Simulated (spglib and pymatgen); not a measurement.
An unreduced description of a crystal follows.

```cif
data_Mo4S8
_chemical_formula_sum 'Mo4 S8'
_space_group_name_H-M_alt 'P 1'
_space_group_IT_number 1
_cell_length_a 21.90327
_cell_length_b 21.90327
_cell_length_c 21.90327
_cell_angle_alpha 8.338
_cell_angle_beta 14.467
_cell_angle_gamma 16.720
loop_
_space_group_symop_operation_xyz
  'x, y, z'
loop_
_atom_site_label
_atom_site_type_symbol
_atom_site_fract_x
_atom_site_fract_y
_atom_site_fract_z
_atom_site_occupancy
Mo1 Mo 0.76646 0.72498 0.51160 1
Mo2 Mo 0.45095 0.07614 0.17827 1
Mo3 Mo 0.26646 0.22498 0.51160 1
Mo4 Mo 0.95095 0.57614 0.17827 1
S1 S 0.13556 0.76075 0.17827 1
S2 S 0.58186 0.54038 0.51160 1
S3 S 0.63556 0.26075 0.17827 1
S4 S 0.08186 0.04038 0.51160 1
S5 S 0.65342 0.61194 0.51160 1
S6 S 0.56400 0.18919 0.17827 1
S7 S 0.15342 0.11194 0.51160 1
S8 S 0.06400 0.68919 0.17827 1
```

Q: Find the space group, the conventional cell and the occupied Wyckoff positions.

A: Trigonal, point group -3m, Pearson symbol hP6; the primitive cell holds 6 atoms. Sites, in one of the equivalent choices of origin:

Space group P-3m1 (No. 164); a = b = 3.1845 Å, c = 21.6705 Å, α = β = 90.00°, γ = 120.00°

```csv
atom,site,symmetry,x,y,z
Mo,2d,3m.,0.6667,0.3333,0.1488
S,2d,3m.,0.3333,0.6667,0.2204
S,2d,3m.,0.3333,0.6667,0.0773
```

Coordinates from mp-1023939 of the Materials Project (computed, not measured). By spglib and pymatgen, symprec 0.01 Å.
